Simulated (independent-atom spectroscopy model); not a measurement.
Model calculation of the specular X-ray reflectivity by Parratt recursion with Névot-Croce roughness and Henke factors; no beam divergence or background; θ is the grazing angle of incidence, not 2θ. Photon energy 8047.8 eV (λ = 1.5406 Å).

Q: A film of SiO₂ lies on GaN (density 6.15 g/cm³, roughness 0.84 nm). What thickness, density and surface roughness give this curve?

| θ (°) | log₁₀ R |
| --- | --- |
| 0.1 | -0.01 |
| 0.15 | -0.01 |
| 0.2 | -0.02 |
| 0.25 | -0.05 |
| 0.3 | -0.10 |
| 0.35 | -0.53 |
| 0.4 | -1.13 |
| 0.45 | -1.79 |
| 0.5 | -2.67 |
| 0.55 | -2.49 |
| 0.6 | -2.29 |
| 0.65 | -2.36 |
| 0.7 | -2.68 |
| 0.75 | -3.34 |
| 0.8 | -4.60 |
| 0.85 | -3.50 |
| 0.9 | -3.23 |
| 0.95 | -3.27 |
| 1 | -3.56 |
| 1.05 | -4.24 |
| 1.1 | -5.58 |
| 1.15 | -4.25 |
| 1.2 | -3.96 |
| 1.25 | -3.98 |
| 1.3 | -4.23 |
| 1.35 | -4.76 |
| 1.4 | -5.27 |
| 1.45 | -4.81 |
| 1.5 | -4.57 |
| 1.55 | -4.58 |
| 1.6 | -4.77 |
| 1.65 | -5.11 |
| 1.7 | -5.35 |
| 1.75 | -5.21 |
| 1.8 | -5.08 |
| 1.85 | -5.08 |
| 1.9 | -5.21 |
| 1.95 | -5.41 |
| 2 | -5.55 |
| 2.05 | -5.53 |
| 2.1 | -5.49 |
| 2.15 | -5.51 |
| 2.2 | -5.60 |
| 2.25 | -5.71 |
| 2.3 | -5.80 |
| 2.35 | -5.83 |
| 2.4 | -5.84 |
| 2.45 | -5.88 |
| 2.5 | -5.94 |
| 2.55 | -6.02 |
| 2.6 | -6.08 |
| 2.65 | -6.13 |
| 2.7 | -6.16 |
| 2.75 | -6.20 |
| 2.8 | -6.26 |
| 2.85 | -6.32 |
| 2.9 | -6.37 |
| 2.95 | -6.42 |
| 3 | -6.47 |
| 3.05 | -6.51 |

A: The curve was made with thickness 14.4 nm, density 2.01 g/cm³ and roughness 0.28 nm. In a fit the fringe spacing fixes the thickness, the fringe contrast the density (the film is lighter than the substrate, whose critical angle can dominate), and the decay at high angle the roughness. Three successive clear minima on this grid, from 1.4° to 2°, give λ/(2Δsin θ) ≈ 15 nm without a refraction correction.
